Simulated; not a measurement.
Geometry optimisation: input, command and trajectory.

```yaml
crystal:
  lattice:
    - [1.8272787859, -4.6363451044, 0.0]
    - [1.8272787859, 4.6363451044, 0.0]
    - [0.0, 0.0, 3.5391600552]
  atoms:
    - { symbol: Si, position: [0.583, 0.417, 0.75] }
    - { symbol: Si, position: [0.417, 0.583, 0.25] }
    - { symbol: Cu, position: [0.862, 0.138, 0.75] }
    - { symbol: Cu, position: [0.138, 0.862, 0.25] }
basis:
  ecutwfc: 420
kpoints:
  mp_grid: { grid: [6, 6, 6] }
hamiltonian:
  xc: pbe
scf:
  occupations: { method: gaussian, width: 0.1 }
  lower_state_search: "off"
output:
  forces: true
  stress: true
  eigenvalues: true
relax:
  adjacent_minimum: "off"
  f_tol: 0.04
  max_steps: 70
  cell: { stress_tol: 0.4 }
```

```bash
dft run input.yaml --threads 1 --pin off --max-ram 2560MiB --backend cpu --events-out ev --progress --plain --runs-dir out
```

Method: DFT PBE, scalar-relativistic, plane waves, PAW.

Of 8 frames 8 are shown, positions in Å and forces in eV/Å; the SCF threshold varies from step to step. Steps run on the plane waves of an earlier cell, with a Pulay correction in the pressure. The basis is chosen afresh for the last frame, the zero of the energies, and at times for earlier ones too; energy and pressure step there, also at an unchanged geometry.

```xyz
4
Lattice="1.8273 -4.6363 0.0000 1.8273 4.6363 0.0000 0.0000 0.0000 3.5392" Properties=species:S:1:pos:R:3:forces:R:3 pbc="T T T" step=1 free_energy_over_end_meV_per_atom=163.07 pressure_GPa=-3.42
Si    1.8273   -0.7696    2.6544    0.0000   -0.8454    0.0000
Si    1.8273    0.7696    0.8848    0.0000    0.8454    0.0000
Cu    1.8273   -3.3567    2.6544    0.0000    0.1520    0.0000
Cu    1.8273    3.3567    0.8848    0.0000   -0.1520    0.0000
4
Lattice="1.8217 -4.4104 0.0000 1.8217 4.4104 0.0000 0.0000 0.0000 3.5967" Properties=species:S:1:pos:R:3:forces:R:3 pbc="T T T" step=2 free_energy_over_end_meV_per_atom=99.00 pressure_GPa=-1.53
Si    1.8217   -0.7700    2.6975    0.0000   -0.5841    0.0000
Si    1.8217    0.7700    0.8992    0.0000    0.5841    0.0000
Cu    1.8217   -3.2200    2.6975    0.0000   -0.0895    0.0000
Cu    1.8217    3.2200    0.8992    0.0000    0.0895    0.0000
4
Lattice="1.8364 -4.1843 0.0000 1.8364 4.1843 0.0000 0.0000 0.0000 3.6582" Properties=species:S:1:pos:R:3:forces:R:3 pbc="T T T" step=3 free_energy_over_end_meV_per_atom=48.32 pressure_GPa=0.63
Si    1.8364   -0.7717    2.7437    0.0000   -0.1771    0.0000
Si    1.8364    0.7717    0.9146    0.0000    0.1771    0.0000
Cu    1.8364   -3.1066    2.7437    0.0000   -0.4752    0.0000
Cu    1.8364    3.1066    0.9146    0.0000    0.4752    0.0000
4
Lattice="1.8862 -3.9581 0.0000 1.8862 3.9581 0.0000 0.0000 0.0000 3.7172" Properties=species:S:1:pos:R:3:forces:R:3 pbc="T T T" step=4 free_energy_over_end_meV_per_atom=8.91 pressure_GPa=2.68
Si    1.8862   -0.7712    2.7879    0.0000   -0.1451    0.0000
Si    1.8862    0.7712    0.9293    0.0000    0.1451    0.0000
Cu    1.8862   -3.0597    2.7879    0.0000   -0.3421    0.0000
Cu    1.8862    3.0597    0.9293    0.0000    0.3421    0.0000
4
Lattice="1.9132 -3.9769 0.0000 1.9132 3.9769 0.0000 0.0000 0.0000 3.6967" Properties=species:S:1:pos:R:3:forces:R:3 pbc="T T T" step=5 free_energy_over_end_meV_per_atom=2.81 pressure_GPa=1.13
Si    1.9132   -0.8012    2.7726    0.0000   -0.2430    0.0000
Si    1.9132    0.8012    0.9242    0.0000    0.2430    0.0000
Cu    1.9132   -3.1509    2.7726    0.0000    0.2509    0.0000
Cu    1.9132    3.1509    0.9242    0.0000   -0.2509    0.0000
4
Lattice="1.8961 -4.0115 0.0000 1.8961 4.0115 0.0000 0.0000 0.0000 3.7341" Properties=species:S:1:pos:R:3:forces:R:3 pbc="T T T" step=6 free_energy_over_end_meV_per_atom=-0.05 pressure_GPa=-0.63
Si    1.8961   -0.8201    2.8006    0.0000    0.0330    0.0000
Si    1.8961    0.8201    0.9335    0.0000   -0.0330    0.0000
Cu    1.8961   -3.1572    2.8006    0.0000   -0.0410    0.0000
Cu    1.8961    3.1572    0.9335    0.0000    0.0410    0.0000
4
Lattice="1.8940 -4.0020 0.0000 1.8940 4.0020 0.0000 0.0000 0.0000 3.7219" Properties=species:S:1:pos:R:3:forces:R:3 pbc="T T T" step=7 free_energy_over_end_meV_per_atom=-0.28 pressure_GPa=0.16
Si    1.8940   -0.8176    2.7914    0.0000   -0.0141    0.0000
Si    1.8940    0.8176    0.9305    0.0000    0.0141    0.0000
Cu    1.8940   -3.1535    2.7914    0.0000    0.0105    0.0000
Cu    1.8940    3.1535    0.9305    0.0000   -0.0105    0.0000
4
Lattice="1.8940 -4.0020 0.0000 1.8940 4.0020 0.0000 0.0000 0.0000 3.7219" Properties=species:S:1:pos:R:3:forces:R:3 pbc="T T T" step=8 free_energy_over_end_meV_per_atom=0.00 pressure_GPa=0.18
Si    1.8940   -0.8176    2.7914    0.0000   -0.0141    0.0000
Si    1.8940    0.8176    0.9305    0.0000    0.0141    0.0000
Cu    1.8940   -3.1535    2.7914    0.0000    0.0108    0.0000
Cu    1.8940    3.1535    0.9305    0.0000   -0.0108    0.0000
```

The start puts this composition into another compound's structure type, which needn't suit it. At the end the space group is Cmcm (tolerance 0.05 Å).

It took 32 s on 1 thread of Intel(R) Xeon(R) 6975P-C (Granite Rapids), on a shared host, peak memory 0.48 GiB.

The k mesh is coarse.